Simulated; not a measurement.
Unnamed-code input:

Unnamed-code input:
```yaml
crystal:
  lattice:
    - [4.9978535942, 0.0, 0.0]
    - [0.0, 4.9978535942, 0.0]
    - [0.0, 0.0, 3.4109623713]
  atoms:
    - { symbol: Pb, position: [0.0, 0.0, 0.0] }
    - { symbol: Pb, position: [0.5, 0.5, 0.5] }
    - { symbol: O, position: [0.307633316, 0.307633316, 0.0] }
    - { symbol: O, position: [0.692366684, 0.692366684, 0.0] }
    - { symbol: O, position: [0.192366684, 0.807633316, 0.5] }
    - { symbol: O, position: [0.807633316, 0.192366684, 0.5] }
kpoints:
  mp_grid: { grid: [8, 8, 12] }
  band_path:
    path:
      - [[0.0, 0.0, 0.0], [0.0, 0.5, 0.0], [0.5, 0.5, 0.0], [0.0, 0.0, 0.0], [0.0, 0.0, 0.5], [0.0, 0.5, 0.5], [0.5, 0.5, 0.5], [0.0, 0.0, 0.5]]  # Γ-X-M-Γ-Z-R-A-Z
      - [[0.0, 0.5, 0.0], [0.0, 0.5, 0.5]]  # X-R
      - [[0.5, 0.5, 0.0], [0.5, 0.5, 0.5]]  # M-A
    npoints: 12
basis: { xc_grid: 2 }
hamiltonian:
  xc: pbesol
  pseudopotentials: { kind: paw }
scf:
  n_extra_bands: 12
  convergence: { dr2_threshold: 0.0000000001 }
  occupations: { method: gaussian, width: 0.05 }
checkpoint: { write: metal.run }
output:
  forces: true
  stress: true
  eigenvalues: true
  cutoff_correction: 700 eV
  dos:
    e_range: [-15.0, 12.0]
    de: 0.05
    nscf_kmesh: { grid: [13, 13, 18] }
    projected: { site_lists: { cell: [O, Pb] } }
```

Output (shortened):

```
Pseudopotentials: kind: paw
Pseudopotential: Pb, paw, valence charge 14
Pseudopotential: O, paw, valence charge 6
Functional definition: PBEsol
Crystal: 6 atoms, lattice volume = 85.201 Å³
Basis set: ecut = 420 eV, 1671 PW (Γ), exchange–correlation on 72×72×48 points (8 copies of the dense FFT grid, shifted against one another)
Bands: 38, of which v1, the nominal top of the filled ones, is band 26 counted from 1 (25 counted from 0)
Symmetry: 16 space group operations
Space group: P42/mnm (ITA 136), of the structure as read, at distance tolerance 4.4e-5 Å
k-points: 105 of 768
PAW frozen core: Pb, regenerated for the run's functional, and the local potential with it
PAW frozen core: O, regenerated for the run's functional, and the local potential with it
Initial wavefunctions: pseudopotential atomic-orbital guess
Eigensolver: davidson
Functional: x = pbesol(κ = 0.804, μ = 0.12345679012345678), c = pbesol(β = 0.046)
SCF iter   1: F=—  HF=-25748.330492 eV  |F-HF|=—  |Δ(HF+E_count)|=         —  Δρ=1.73e-2  dr2=2.18e-1  ethr=1.77e-3  ⟨swp⟩=6.5  Hψ=19109  notcnv=0  defer=261
all-band conjugate gradients solve this SCF's bands
preconditioner: auto → Resta (q_TF=auto, 2.513 Å⁻¹)
SCF iter   2: F=—  HF=-25748.274267 eV  |F-HF|=—  |Δ(HF+E_count)|=   5.62e-2  Δρ=3.78e-3  dr2=6.68e-3  ethr=4.20e-4  ⟨swp⟩=2.2  Hψ=6459  notcnv=0  defer=652
preconditioner: auto → Kerker (q_TF=auto, 2.513 Å⁻¹)
SCF iter   3: F=—  HF=-25748.273097 eV  |F-HF|=—  |Δ(HF+E_count)|=   1.17e-3  Δρ=1.58e-3  dr2=2.05e-3  ethr=1.29e-5  ⟨swp⟩=2.5  Hψ=5849  notcnv=0  defer=652
SCF iter   4: F=—  HF=-25748.273293 eV  |F-HF|=—  |Δ(HF+E_count)|=   1.97e-4  Δρ=4.81e-4  dr2=2.63e-4  ethr=3.95e-6  ⟨swp⟩=3.0  Hψ=6618  notcnv=0  defer=652
SCF iter   5: F=—  HF=-25748.273417 eV  |F-HF|=—  |Δ(HF+E_count)|=   1.24e-4  Δρ=1.27e-4  dr2=1.96e-5  ethr=5.06e-7  ⟨swp⟩=3.0  Hψ=6588  notcnv=0  defer=652
SCF iter   6: F=—  HF=-25748.273320 eV  |F-HF|=—  |Δ(HF+E_count)|=   9.71e-5  Δρ=4.70e-5  dr2=2.75e-6  ethr=3.76e-8  ⟨swp⟩=2.0  Hψ=4764  notcnv=0  defer=652
SCF iter   7: F=—  HF=-25748.273319 eV  |F-HF|=—  |Δ(HF+E_count)|=   9.72e-7  Δρ=1.38e-5  dr2=2.44e-7  ethr=5.29e-9  ⟨swp⟩=3.0  Hψ=6200  notcnv=0  defer=652
SCF iter   8: F=—  HF=-25748.273319 eV  |F-HF|=—  |Δ(HF+E_count)|=   1.21e-7  Δρ=4.82e-6  dr2=1.58e-8  ethr=4.70e-10  ⟨swp⟩=2.0  Hψ=4579  notcnv=0  defer=652
SCF iter  10: F=-25748.273319 eV  HF=-25748.273319 eV  |F-HF|=2.91e-11  |Δ(HF+E_count)|=  3.53e-10  Δρ=2.18e-7  dr2=3.69e-11  ethr=1.00e-12  ⟨swp⟩=10.7  Hψ=26623  notcnv=0
SCF 1 converged in 10 iterations: F = -25748.273319 eV  dr2 = 3.69e-11
NSCF: frozen V_eff on 111 k-points
NSCF: frozen V_eff on 280 k-points
SCF converged after 10 iterations
Free energy (F): -25748.273319 eV
Harris-Foulkes:  -25748.273319 eV  (|F-HF|=2.91e-11)
Internal energy: -25748.272792 eV  (E = F + TS)
E sigma→0 (E₀):  -25748.273055 eV
Entropy (-TS):   -0.000527 eV (-0.088 meV/atom)
Estimated correction to a cutoff of 700 eV: -0.029070 eV
Fermi energy:    7.753477 eV
--- Per-component energies (eV) ---
  E_band       = -94.523375
  E_kinetic    = 1278.220426
  E_local      = -3438.500764  (includes V_loc(G=0)·N_el)
  E_nonlocal   = 908.819902
  E_hartree    = 1317.457059
  E_xc         = -718.908531
  E_vxc        = -627.335435  (∫ρ·V_xc dr)
  E_paw        = -21144.280369  (= ΣΔE_a)
  E_vpaw       = -850.651124  (= ΣTr[D̂ρ^β])
  E_aug_tail   = 0.009582  (compensation charges beyond the density's cutoff)
  E_ewald      = -3951.355481
  E_core_change = 0.265385  (= ΣΔE_core)
  E_smearing   = -0.000527  (= −TS)
  E_closure    =  0.000000  (closes the sum)
  Σ components = -25748.273319   (vs F -25748.273319, Δ=0.00e0)
  [band-id]    e_kinetic+e_local+e_nonlocal+2·e_hartree+e_vxc+e_vpaw+e_augmentation_tail = -94.523296   (vs E_band -94.523375, Δ=7.92e-5)
--- Forces (eV/Å), atoms counted from 1 ---
  atom   1  Pb     0.00000000     0.00000000     0.00000000
  atom   2  Pb     0.00000000     0.00000000     0.00000000
  atom   3  O      0.00003678     0.00003678     0.00000000
  atom   4  O     -0.00003678    -0.00003678     0.00000000
  atom   5  O     -0.00003678     0.00003678     0.00000000
  atom   6  O      0.00003678    -0.00003678     0.00000000
  max |Σ_I F_I| component: 3.47e-18 eV/Å
--- Stress (GPa, compression-positive) ---
        0.002923       0.000000       0.000000
        0.000000       0.002923       0.000000
        0.000000       0.000000      -0.003798
  P = ⅓ Tr σ = 0.0007 GPa (0.007 kbar)
  The stress holds the Pulay correction. Without it, at fixed plane waves, as pw.x and ABINIT print it: P = -0.6170 GPa
  The stress includes an estimate of the error left by incomplete SCF convergence (largest component  0.0000 GPa; it does not cover the PAW one-centre terms).
--- Band table (eV; the first three rows and the last of 105) ---
  k-point 0: bands = ["-10.4635", "-10.3505", "-8.6765", "-8.6765", "-7.7651", "-7.5604", "-7.5303", "-7.5303", "-7.3458", "-7.2344", "-7.1976", "-7.1762", "-7.1762", "-5.0945", "-0.3549", "4.3666", "4.4245", "4.4245", "5.6643", "5.7351", "5.9543", "7.0703", "7.1261", "7.1261", "7.1408", "7.1408", "7.8236", "11.9063", "13.4790", "13.4790", "17.2173", "17.5298", "18.6267", "18.6267", "19.3887", "19.6450", "21.2433", "23.1788"]
  k-point 1: bands = ["-10.4093", "-10.3117", "-8.8500", "-8.8500", "-7.7519", "-7.5408", "-7.3435", "-7.3435", "-7.3412", "-7.2320", "-7.1980", "-7.1596", "-7.1596", "-5.1463", "-0.3916", "4.3532", "4.4796", "4.4796", "4.8286", "5.6933", "6.3294", "6.8302", "6.8302", "7.2212", "7.2212", "7.5205", "7.7784", "11.9663", "13.7422", "13.7422", "16.6161", "18.1166", "18.6060", "18.6060", "19.3939", "19.4821", "21.2665", "22.8412"]
  k-point 2: bands = ["-10.2567", "-10.2024", "-9.1743", "-9.1743", "-7.7105", "-7.4860", "-7.3281", "-7.2487", "-7.2487", "-7.2243", "-7.1998", "-6.8450", "-6.8450", "-5.3066", "-0.4720", "3.7489", "4.3309", "4.6282", "4.6282", "5.7792", "6.2150", "6.2967", "6.2967", "7.2213", "7.2213", "7.6466", "8.4693", "12.0902", "14.4149", "14.4149", "16.0148", "18.5358", "18.5358", "18.7384", "19.0491", "19.4131", "21.3412", "22.1456"]
  k-point 104: bands = ["-9.9546", "-9.9546", "-9.5967", "-9.5967", "-7.3492", "-7.3492", "-7.2284", "-7.2284", "-7.1760", "-7.1760", "-6.7902", "-6.7902", "-5.6145", "-5.6145", "-0.2073", "-0.2073", "3.7631", "3.7631", "5.7581", "5.7581", "5.8373", "5.8373", "7.0645", "7.0645", "7.2168", "7.2168", "10.5021", "10.5021", "15.9090", "15.9090", "17.4003", "17.4003", "17.4536", "17.4536", "20.7882", "20.7882", "22.4710", "22.4710"]
  band table: 38 of 38 bands, residual norms ≤ 1.0e-3 eV
```

Cost: about 80 core-seconds (a rough figure) on shared cores.

Space group P4_2/mnm (rutile). The PBEsol relaxation kept the symmetry of its start; of distortions, only those at the zone centre were tested. A small band overlap can be real or an error of a semilocal functional. Scalar-relativistic: spin–orbit coupling is off unless named, which matters more the heavier the elements.

Potentials: the later of the program's two PAW sets.

The unnamed code is a plane-wave DFT program.
